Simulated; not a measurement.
In the unnamed program at the PBEsol level (PAW), MgSe in the wurtzite structure (P6_3mc) relaxes to a = 4.220 Å, c = 6.782 Å. Mg has 4 nearest neighbours from 2.57 Å (tetrahedral); Se has 4 nearest neighbours from 2.57 Å (tetrahedral). Against the elements it lies at -1.22 eV/atom, with no fitted shifts.

The Kohn–Sham gap is 2.52 eV (direct). The valence maximum lies at Γ and the conduction minimum at Γ. HSE06 on the same cell gives 3.64 eV. Gap from PBEsol with spin–orbit coupling: 2.42 eV. The electron mass is 0.18, 0.19, 0.19 mₑ (principal values). The hole mass is 0.18, 3.0, 3.0 mₑ (principal values).

An equation-of-state fit gives a bulk modulus of 474 kbar.

The first step of the workflow began from a Materials Project structure, measured or hypothetical; the Crystallography Open Database copy checked does not list it. COD files the formula under space group No. 225. Whether it is the stable phase at ambient conditions was not checked. The cell was relaxed with PBEsol under the symmetry of its start; its stability against distortions is not shown here. The references are the lowest solids computed at this level, not always the standard phases. Spin–orbit coupling is left out wherever it is not named.

Potentials: the earlier of the program's two PAW sets. The files were generated under PBE; for other functionals the program regenerates the frozen cores, and for LDA and PBEsol the local potential too.
